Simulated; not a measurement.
# MoPt3: what symmetry allows forces and stress to be

```yaml
crystal:
  lattice:
    - [2.62923, 0.00000, 0.00740]
    - [0.00000, 4.26214, 0.00000]
    - [0.01298, 0.00000, 5.03284]
  atoms:
    - { symbol: Mo, position: [0.05292, 0.00000, 0.22028] }
    - { symbol: Pt, position: [0.56804, 0.50000, 0.30876] }
    - { symbol: Pt, position: [0.44774, 0.00000, 0.65389] }
    - { symbol: Pt, position: [0.93131, 0.50000, 0.81707] }
```

All numbers below come from DFT PBEsol, scalar-relativistic, plane waves, PAW.

Plane waves to 420 eV, a k mesh through Γ of 16×10×10 on the computed 4-atom cell and Gaussian smearing (0.10 eV); no spin polarisation.

This distorted cell has space group Pm, with 2 operations.

Q: Without a calculation: in which directions can each atom feel a force?

A: A force must be left unchanged by every operation that keeps its atom in place, so it lies in the space that those operations leave fixed. Atoms that the group maps onto each other feel forces of one size.
```
atom site symmetry operations at the site equivalent to atom allowed force (Cartesian)
 Mo1              m                       2                   1  in the plane normal to (0.00, 1.00, 0.00)
 Pt2              m                       2                   2  in the plane normal to (0.00, 1.00, 0.00)
 Pt3              m                       2                   3  in the plane normal to (0.00, 1.00, 0.00)
 Pt4              m                       2                   4  in the plane normal to (0.00, 1.00, 0.00)
```

That leaves 8 independent force components of 12, tied by 2 conditions that the forces sum to zero, so 6 remain. A relaxation in this cell that keeps the symmetry moves the atoms in these directions alone.

Q: And the stress tensor?

A: It must be invariant under the point group, which leaves 4 independent components: yz, xy vanish.

Q: Do the computed values obey this?

A: Yes. Forces (eV/Å):
```
Mo1 -0.936  0.000 -5.320
Pt2 -0.313  0.000  2.018
Pt3  0.685  0.000  1.769
Pt4  0.564  0.000  1.533
```

Stress (GPa, compression positive, xx yy zz yz xz xy): 46.56 46.58 19.27 0.00 5.33 0.00. The program imposes the same operations on density, forces and stress, so this confirms the analysis and is no independent test of the calculation.

Spin–orbit coupling is left out, which can shift energies with elements as heavy as these.

Cost: the PBEsol single point behind this (4 atoms in its input) took 51 s of wall time on one thread (processor not recorded). The command was `dft run input.yaml --threads 1 --pin off --max-ram 1331MiB --backend cpu --events-out ev --progress --plain --runs-dir out`. The program was a development build.
